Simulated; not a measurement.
Is this Co2W3 stable against decomposition?

The calculation used DFT PBE, scalar-relativistic, plane waves, PAW. All cells share a 420 eV cutoff and Γ-centred k meshes spaced at most about 0.3 Å⁻¹ (about 0.25 or finer for metals, 2π included). Spin is collinear in cells that carry moments; the others ran without spin or lost their moments.

Energies over the elements count from the elements' standard structures at the same level, with no fitted energy shifts.

These are static total energies at zero pressure. These runs have no spin–orbit coupling, which can matter for W. Another magnetic order may lie lower.

The competitors are the elements and 2 reference phases of this chemical system (from databases or known types: Co3W, CoW), relaxed at the same level; some compounds that the Crystallography Open Database lists (Co7W6) aren't among them, so the margin is a lower bound.

The candidate was reached from: Co and W ordered on bcc sites.

```cif
data_structure
_symmetry_space_group_name_H-M 'P 1'
_symmetry_Int_Tables_number 1
_cell_length_a 5.0638
_cell_length_b 5.0638
_cell_length_c 5.0638
_cell_angle_alpha 50.077
_cell_angle_beta 50.077
_cell_angle_gamma 50.077
_cell_volume 70.29
loop_
_atom_site_label
_atom_site_type_symbol
_atom_site_fract_x
_atom_site_fract_y
_atom_site_fract_z
_atom_site_occupancy
Co1 Co 0.79779 0.79779 0.79779 1
Co2 Co 0.20221 0.20221 0.20221 1
W1 W 0.00000 0.00000 0.00000 1
W2 W 0.40370 0.40370 0.40370 1
W3 W 0.59630 0.59630 0.59630 1
```

The lowest competing mixture at this composition:

```
phase         space group   source  share of atoms  ΔE_f (eV/atom)
    W                   -  element          0.4667           0.000
 Co3W  P6_3/mmc (No. 194)      COD          0.5333          -0.090
```

Task: What are the hull's energy here, the candidate's formation energy and its margin?

Result: The hull lies at -0.048 eV/atom, the weighted sum of the last column. The candidate has 0.238 eV/atom, which is at least 0.29 eV/atom above it. The candidate matches no cell in the subsets of the Crystallography Open Database and the Materials Project at hand. A phase this far over the hull is unlikely to be made.
